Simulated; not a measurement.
## Lu$_{6}$MoCl$_{2}$ in the program, settings compared

Run with:

```bash
dft run input.yaml --threads 1 --pin off --max-ram 2560MiB --backend cpu --events-out ev --progress --plain --runs-dir out
```

input.yaml:

```yaml
crystal:
  lattice:
    - [3.966131, 6.869538, 0.0]
    - [-3.966131, 6.869538, 0.0]
    - [0.0, 0.0, 4.261529]
  atoms:
    - { symbol: Lu, position: [0.2407, 0.7593, 0.0] }
    - { symbol: Lu, position: [0.7593, 0.0, 0.0] }
    - { symbol: Lu, position: [0.0, 0.2407, 0.0] }
    - { symbol: Mo, position: [0.0, 0.0, 0.5] }
    - { symbol: Lu, position: [0.6041, 0.3959, 0.5] }
    - { symbol: Lu, position: [0.3959, 0.0, 0.5] }
    - { symbol: Lu, position: [0.0, 0.6041, 0.5] }
    - { symbol: Cl, position: [0.3333, 0.3334, 0.0] }
    - { symbol: Cl, position: [0.6667, 0.6666, 0.0] }
  symmetry: { tolerance: 0.0003 }
kpoints:
  mp_grid: { grid: [3, 3, 4], shift: [0, 0, 0] }
magnetization:
  spin_polarized: false
scf:
  occupations: { method: fermi_dirac, width: 0.014 }
hamiltonian:
  pseudopotentials: { kind: paw }
  xc: pbe
basis:
  ecutwfc: 420
output:
  forces: true
  stress: true
  eigenvalues: true
```

Origin of the cell: a known structure type with other elements, at an estimated volume, so it need not be a known compound.

Output of this run (shortened):

```
SCF iter   1: F=—  HF=-95512.110783 eV  Δρ=6.84e-3  dr2=2.62e-1  defer=6
SCF iter   2: F=—  HF=-95512.065351 eV  Δρ=3.55e-3  dr2=5.80e-2  defer=84
SCF iter   3: F=—  HF=-95512.060224 eV  Δρ=1.23e-3  dr2=2.84e-3  defer=86
SCF iter   4: F=—  HF=-95512.057827 eV  Δρ=7.82e-4  dr2=1.12e-3  defer=86
SCF iter   5: F=—  HF=-95512.057498 eV  Δρ=3.82e-4  dr2=2.88e-4  defer=86
SCF iter   6: F=—  HF=-95512.057525 eV  Δρ=8.88e-5  dr2=2.13e-5  defer=86
SCF iter   7: F=—  HF=-95512.057800 eV  Δρ=5.01e-5  dr2=5.02e-6  defer=86
SCF iter   8: F=—  HF=-95512.057797 eV  Δρ=1.98e-5  dr2=8.68e-7  defer=86
SCF iter   9: F=—  HF=-95512.057797 eV  Δρ=6.32e-6  dr2=1.37e-7  defer=86
SCF iter  10: F=-95512.057797 eV  HF=-95512.057797 eV  Δρ=1.69e-6  dr2=1.00e-8
SCF 1 converged in 10 iterations: F = -95512.057797 eV  dr2 = 1.00e-8
SCF converged after 10 iterations
Free energy (F): -95512.057797 eV
Harris-Foulkes:  -95512.057797 eV  (|F-HF|=4.16e-9)
Internal energy: -95512.053508 eV  (E = F + TS)
E sigma→0 (E₀):  -95512.055652 eV
Entropy (-TS):   -0.004289 eV (-0.477 meV/atom)
Fermi energy:    13.545828 eV
--- Per-component energies (eV) ---
  E_band       = -234.847323
  E_kinetic    = 3264.962253
  E_local      = -44336.604710  (includes V_loc(G=0)·N_el)
  E_nonlocal   = 3664.739074
  E_hartree    = 18606.608567
  E_xc         = -1702.733560
  E_vxc        = -2017.416044  (∫ρ·V_xc dr)
  E_paw        = -48765.873580  (= ΣΔE_a)
  E_vpaw       = 1976.255653  (= ΣTr[D̂ρ^β])
  E_aug_tail   = 0.000432  (compensation charges beyond the density's cutoff)
  E_ewald      = -26243.151984
  E_smearing   = -0.004289  (= −TS)
  Σ components = -95512.057797   (vs F -95512.057797, Δ=0.00e0)
--- Forces (eV/Å), atoms counted from 1 ---
  atom   1  Lu    -0.033315     0.000000     0.000000
  atom   2  Lu     0.016657     0.028851     0.000000
  atom   3  Lu     0.016657    -0.028851     0.000000
  atom   4  Mo    -0.000000     0.000000     0.000000
  atom   5  Lu     0.367661     0.000000    -0.000000
  atom   6  Lu    -0.183831    -0.318404     0.000000
  atom   7  Lu    -0.183831     0.318404     0.000000
  atom   8  Cl     0.000000    -0.000000     0.000000
  atom   9  Cl     0.000000     0.000000    -0.000000
  max |Σ_I F_I| component: 4.63e-17 eV/Å
--- Stress (GPa, compression-positive) ---
       -1.872375       0.000000       0.000000
        0.000000      -1.872375       0.000000
        0.000000       0.000000      -1.587126
  P = ⅓ Tr σ = -1.7773 GPa (-17.773 kbar)
```

The same input was run again with these changes:

1. `hamiltonian.hubbard` default → { sites: [{ species: Mo, l: d, u_eff: 2.0 }], double_counting: fll }
2. `basis.xc_grid` default → 1
3. `basis.ecutrho_ratio` default → 8; `scf.algorithm` default → direct_min
4. `accuracy` default → [1, 2]; `scf.max_iter` default → 50

| run | end | SCF iterations | P (GPa) | max force component (eV/Å) | gap on mesh (eV) | moment (μB) | ΔE(σ→0) (meV/atom) |
| --- | --- | --- | --- | --- | --- | --- | --- |
| base | converged | 10 | -1.78 | 0.368 | none | – | 0 |
| 1 | converged | 14 | -1.78 | 0.360 | none | – | – |
| 2 | converged | 10 | -1.78 | 0.368 | none | – | 0.00 |
| 3 | converged | 7 | -1.78 | 0.368 | none | – | 0.00 |
| 4 | input refused | 0 | – | – | – | – | – |

Energies are compared only where functional, datasets, charge and starting cell are the same.

Caveats of the base run: no moments, though an odd count or open d shells may carry them; no spin-orbit coupling, though heavy elements are present; the k mesh is coarse if the cell is a metal.

The base run ran for 35 s on 1 thread of Arm Neoverse V1, with other jobs on the host, peak memory 0.55 GiB, from the program's own first density.
